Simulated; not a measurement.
Polymorphs of Sr3N

All numbers below come from an electronic-structure code, DFT PBE, scalar-relativistic, plane waves, PAW. All cells share a 420 eV cutoff and Γ-centred k meshes spaced at most about 0.3 Å⁻¹ (about 0.25 or finer for metals, 2π included). No spin polarisation.

Formation energies are uncorrected and refer to the elements' standard structures at the same level (N₂ as a molecule).

All energies are static (0 K, no zero-point motion). The comparison covers the computed candidates alone. In Pm-3m, I4/mmm an odd number of electrons in the primitive cell allows no gap without spin; a larger cell or a magnetic state could open one. A magnetic state wasn't ruled out in cells without spin, among them R-3c, Pm-3m, I4/mmm.

Invented guesses were relaxed alike, and ends that match in structure were merged. ΔE counts from the first row. Coordination counts Sr atoms around N (those within 1.25 times the shortest such distance or 1.15 times the sum of covalent radii; a plus sign parts nearer from farther groups; the shortest distance is added where it is long for a bond). The ends were matched against large subsets of the Crystallography Open Database and the Materials Project, so a missing match doesn't prove that a structure is unreported.

| # | reached from | type and space group | atoms | Å³/atom | coordination | ΔE (meV/atom) | gap on mesh (eV) | in databases |
| --- | --- | --- | --- | --- | --- | --- | --- | --- |
| 1 | anti-AlF3 type (R-3c) | anti-AlF3, R-3c (No. 167) | 8 | 33.7 | N 6 | 0 | 0.00 | no match |
| 2 | random cell | anti-ReO3, Pm-3m (No. 221) | 4 | 37.5 | N 6 | 56 | 0.00 | no match |
| 3 | TiAl3 (D0_22) type (I4/mmm) | TiAl3 (D0_22), I4/mmm (No. 139) | 4 | 30.3 | N 4+8 from 3.3 Å | 1117 | 0.00 | no match |

The lowest: Space group R-3c (No. 167), trigonal, a = 6.996 Å, c = 19.080 Å. Sr is surrounded by 2 N at 2.69 Å, 8 Sr at 3.76–3.85 Å and 2 Sr at 4.23 Å; N is surrounded by 6 Sr at 2.69 Å. Its energy over the elements is −0.26 eV/atom. It lies below the elements, which doesn't yet make it stable against other compounds or structures. An observed structure of this formula, if there is one, may be missing.

```cif
data_structure
_symmetry_space_group_name_H-M 'P 1'
_symmetry_Int_Tables_number 1
_cell_length_a 7.5342
_cell_length_b 7.5342
_cell_length_c 7.5342
_cell_angle_alpha 55.325
_cell_angle_beta 55.325
_cell_angle_gamma 55.325
_cell_volume 269.55
loop_
_atom_site_label
_atom_site_type_symbol
_atom_site_fract_x
_atom_site_fract_y
_atom_site_fract_z
_atom_site_occupancy
Sr1 Sr 0.13694 0.36307 0.75000 1
Sr2 Sr 0.75000 0.13694 0.36307 1
Sr3 Sr 0.36307 0.75000 0.13694 1
Sr4 Sr 0.86306 0.63694 0.25000 1
Sr5 Sr 0.25000 0.86306 0.63694 1
Sr6 Sr 0.63694 0.25000 0.86306 1
N1 N 0.50000 0.50000 0.50000 1
N2 N 0.00000 0.00000 0.00000 1
```

The second: Space group Pm-3m (No. 221), cubic, a = 5.315 Å. Around Sr lie 2 N at 2.66 Å and 8 Sr at 3.76 Å; N has 6 Sr at 2.66 Å. Counting Sr atoms around N, the first and the second both have N 6. Cells relaxed within their symmetry can be saddle points. Some candidate types were left out of the draw beforehand, so a known form may be missing.
